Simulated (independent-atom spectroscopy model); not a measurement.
## Electron backscattering and penetration of OsPt₃

Material: OsPt₃, density 20.986 g/cm³ (from a DFT-relaxed cell). Monte Carlo simulation with 6000 electron tracks, free-atom Dirac elastic cross sections and the Joy-Luo stopping power; no straggling, secondaries or channelling.

Beam tilt 60° from the normal.

```csv
beam (keV),backscatter coefficient,mean exit energy / beam energy,depth holding 99 % of tracks (nm),median deposition depth (nm),radius holding 90 % of exits (nm)
3,0.61,0.77,29,6.2,16
10,0.62,0.82,150,38,81
50,0.65,0.85,1900,500,950
```

Run: 1.1 s of CPU time on 1 thread of Intel(R) Xeon(R) Processor @ 2.60GHz (shared host), peak memory 0.87 GiB.
